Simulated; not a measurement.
Values for one crystal, relaxed and computed with DFT-HSE06 with PAW potentials; other levels are named.

| Item | Value |
|---|---|
| Volume per atom | 27.78 Å³ |
| Band gap | 0.97 eV (direct) |
| Conduction-band minimum | at Γ |
| Pressure derivative B′ | 4.2 |
| Valence-band maximum | at Γ |
| Gap with spin–orbit coupling | 0.89 eV (at the special points and the edges found without it) |
| Bulk modulus (Birch–Murnaghan fit) | 49.9 GPa |

Problem. Which of these materials gives this?
A. SrO, rock salt
B. AlN, rock salt
C. Sr3SbN, anti-perovskite
D. SrTe, rock salt

Solution. C, Sr3SbN, anti-perovskite

Space group Pm-3m (anti-perovskite). The workflow started from a Materials Project entry (that database holds measured and hypothetical structures alike); the Crystallography Open Database copy checked does not list it. Whether it is the stable phase at ambient conditions was not checked. Symmetry was held in the HSE06 relaxation; its stability against distortions is not shown here. The hybrid was solved on a coarse mesh, the path and, where they were found, the r²SCAN edge points; its band edges are the extreme levels among these. Spin–orbit coupling is left out wherever it is not named.

Potentials: the later of the program's two PAW sets.
